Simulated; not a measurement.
ZrRu (CsCl type, Pm-3m) at seven volumes, PBE (plane waves, PAW), scaled uniformly. One row is withheld.

```json
[
 {"V (Å³/atom)": "15.909", "P (GPa)": "21.13"},
 {"V (Å³/atom)": "16.434", "P (GPa)": "13.01"},
 {"V (Å³/atom)": "16.958", "P (GPa)": "6.00"},
 {"V (Å³/atom)": "17.483", "P (GPa)": "0.00"},
 {"V (Å³/atom)": "18.007", "P (GPa)": "-5.10"},
 {"V (Å³/atom)": "18.532", "P (GPa)": "?"},
 {"V (Å³/atom)": "19.056", "P (GPa)": "-13.15"}
]
```

Fit the shown pressures and predict the withheld one.

P = (3/2)B₀(x^(7/2) − x^(5/2))[1 + (3/4)(B′ − 4)(x − 1)] with x = (V₀/V)^(2/3). Least squares on the six rows gives V₀ = 17.485 Å³/atom, B₀ = 183 GPa, B′ = 4.22. At V = 18.532, x = 0.9620 and P = -9.42 GPa. The run itself gave -9.45 GPa.

The workflow started from an entry of the Crystallography Open Database (COD). Its standing as an ambient phase is unchecked. The cell was relaxed with PBE under the symmetry of its start; its stability against distortions is not shown here. No spin polarisation was allowed.

Potentials: the later of the program's two PAW sets.
